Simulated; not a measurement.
PbI2:
```xyz
3
Lattice="4.5940 0.0000 0.0000 -2.2970 3.9786 0.0000 0.0000 0.0000 7.1278" Properties=species:S:1:pos:R:3 pbc="T T T"
Pb     0.0000     0.0000     0.0000
I      0.0000     2.6524     1.8705
I      2.2970     1.3262     5.2573
```

Relaxed with r²SCAN+D4.

### Question
Give the Bader charges and basin volumes of the independent atoms, plane-wave PAW r²SCAN+D4.

### Answer


```tsv
atom	Bader charge (e)	Bader volume (Å³)
Pb1	+1.01	27.0
I2	-0.50	50.9
```

Space group P-3m1 (CdI2 type). The cell was relaxed with r²SCAN+D4 under the symmetry of its start. Spin–orbit coupling is left out wherever it is not named.

Potentials: the later of the program's two PAW sets.
